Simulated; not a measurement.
Given:

TiAl (L1₀ or tetragonal B2, P4/mmm), a = 2.822 Å, b = 2.822 Å, c = 4.077 Å, α = 90.00°, β = 90.00°, γ = 90.00°.

This is the PBE-relaxed structure.

All from PBE (plane waves, PAW), unless another level is named. Predict the density of states at the Fermi level.

0.90 states/eV per atom (mean over ±0.08 eV).

And the formation energy from the elements (no fitted shifts)?

-0.40 eV/atom.

The cell was relaxed with PBE under the symmetry of its start. No spin polarisation was allowed. Axis ratios of metals converge slowly with the k-mesh, so a and c are less sure than the volume. The references are the lowest solids computed at this level, not always the standard phases.

Potentials: the later of the program's two PAW sets.
